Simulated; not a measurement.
RbTcO4 in space group I4_1/a (No. 88; Rb on 4a, Tc on 4b, O on 16f) at seven volumes, the unnamed program at the LDA level (PAW), shape and atoms relaxed at each. One row is withheld.

| V (Å³/atom) | P (GPa) | gap on the k-mesh (eV) |
|---|---|---|
| 15.357 | 3.72 | 3.33 |
| 15.864 | 2.22 | 3.37 |
| 16.370 | 0.98 | 3.41 |
| 16.876 | 0.00 | 3.44 |
| 17.383 | -0.80 | 3.47 |
| 17.889 | -1.45 | 3.50 |
| 18.395 | ? | ? |

Question: Fit the shown pressures and predict the withheld one.

Answer: P = (3/2)B₀(x^(7/2) − x^(5/2))[1 + (3/4)(B′ − 4)(x − 1)] with x = (V₀/V)^(2/3). Least squares on the six rows gives V₀ = 16.875 Å³/atom, B₀ = 29.7 GPa, B′ = 6.09. At V = 18.395, x = 0.9441 and P = -1.97 GPa. The run itself gave -1.95 GPa.

Question: Do the same for the gap.

Answer: A parabola in y = ln(V/V₀) gives E_g = 3.44 + (1.1)y + (-1)y² eV (coefficients rounded); at y = 0.0862 the unrounded fit gives 3.52 eV. The run gave 3.53 eV.

The first step of the workflow began from a Materials Project structure, measured or hypothetical; the Crystallography Open Database copy checked does not list it. Whether it is the stable phase at ambient conditions was not checked. Symmetry was held in the LDA relaxation; its stability against distortions is not shown here. The run is not spin-polarised. Spin–orbit coupling is left out wherever it is not named.

Potentials: the later of the program's two PAW sets.
